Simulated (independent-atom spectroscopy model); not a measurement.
Li₂Cr₂O₇: X-ray fluorescence

Material: Li₂Cr₂O₇, density 2.721 g/cm³ (from a DFT-relaxed cell). Calculated with the Sherman equation for a thick sample under monochromatic light: primary fluorescence only, ideal detector. Only a fixed set of main lines is modelled (Kα, Kβ; from Sc Lℓ, Lη, Lα, Lβ1-4,6,15, Lγ1-3; from Gd Mα and Mβ, which are rough), and Siegbahn partners within 80 eV are merged at their weighted mean. Lines under 1 keV or 0.3 % are left out.

Conditions: 22.163 keV photons, incidence 90°, take-off 30° from the surface.

| energy (keV) | assignment | relative intensity | depth (μm) |
| --- | --- | --- | --- |
| 5.412 | Cr Kα1,2 | 100.0 | 30 |
| 5.947 | Cr Kβ1,3 | 16.5 | 38 |

The depth is the 1/e sampling depth of each line in this geometry.

No peak is listed for Li, O: its lines are not excited, lie outside the range or fall under the cut.
